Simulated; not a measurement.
# InGa₃AsP and its competing phases

These are results of DFT PBE, scalar-relativistic, plane waves, PAW, not measurements. Settings: cutoff 420 eV, Γ-centred meshes spaced at most about 0.3 Å⁻¹, and about 0.25 Å⁻¹ or finer for metals (2π included), Gaussian smearing. No spin polarisation.

Formation energies are uncorrected and refer to the elements' standard structures at the same level. The references include black phosphorus.

Temperature and zero-point effects are left out. The reference forms of As and P are held partly by dispersion forces, which this level lacks.

The competitors are the elements and 17 reference phases of this chemical system (from databases or known types, among them AsP, Ga2AsP, Ga3As, GaAs, GaP, In2GaAs3, In3As, In3Ga), relaxed at the same level; other known phases may be missing.

The candidate was reached from: random cell.

```
In Ga P As
1.0
     5.36231    0.00000    0.00000
    -2.68116    4.64390    0.00000
     0.00000    0.00000    8.00158
In Ga P As
1 3 1 1
Direct
  0.00000 0.00000 0.00139
  0.50000 0.00000 0.20230
  0.00000 0.50000 0.20230
  0.50000 0.50000 0.20230
  0.00000 0.00000 0.38964
  0.00000 0.00000 0.65496
```

The lowest competing mixture at this composition:

```json
{"phase": "In", "space group": "-", "source": "element", "share of atoms": "0.1667", "ΔE_f (eV/atom)": "-0.0017"}
{"phase": "Ga", "space group": "-", "source": "element", "share of atoms": "0.1667", "ΔE_f (eV/atom)": "-0.0013"}
{"phase": "GaAs", "space group": "F-43m (No. 216)", "source": "COD", "share of atoms": "0.3333", "ΔE_f (eV/atom)": "-0.352"}
{"phase": "GaP", "space group": "F-43m (No. 216)", "source": "Materials Project", "share of atoms": "0.3333", "ΔE_f (eV/atom)": "-0.432"}
```

The lowest database cells of In (-0.0017) and Ga (-0.0013) lie slightly below the reference, hence the non-zero entries.

Q: What are the hull's energy here, the candidate's formation energy and its margin?

A: The hull lies at -0.262 eV/atom, the weighted sum of the last column. The candidate has 0.431 eV/atom, which is 0.69 eV/atom above it. The candidate matches no cell in the subsets of the Crystallography Open Database and the Materials Project at hand. The margin is far too high for a likely synthesis.
